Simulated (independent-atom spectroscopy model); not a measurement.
Simulated: angle-resolved photoelectron peak ratio of a uniform film on a substrate, with effective attenuation lengths from TPP-2M inelastic mean free paths (nominal band gaps) corrected for elastic scattering by the single-scattering albedo, Dirac-Hartree-Slater cross sections, magic-angle geometry in the dipole approximation. Angles are from the surface normal. Film Ta (15.35 g/cm³) on Si (2.33 g/cm³), photon energy 5414.7 eV, peaks Ta 3d5/2 (film) and Si 1s (substrate).

Attenuation lengths: 3.88 nm for the film peak in the film, 3.78 nm for the substrate peak in the film and 6.42 nm in the substrate.

Question: The model is R = R∞·[1 − exp(−d/(L_f cos θ))]/exp(−d/(L_s cos θ)), with L_f and L_s the lengths of the film and substrate peaks in the film, and R∞ = 2.139 the ratio of the two bulk signals. How thick is the film?

```
emission angle (°)  film/substrate ratio
                 0                 0.939
                10                 0.957
                20                  1.01
                30                  1.12
                40                  1.30
                45                  1.44
                50                  1.64
                55                  1.91
```

Answer: d = 1.4 nm. At normal emission 1 − exp(−d/L_f) = 0.303 and exp(−d/L_s) = 0.690, which gives R ≈ 0.939.
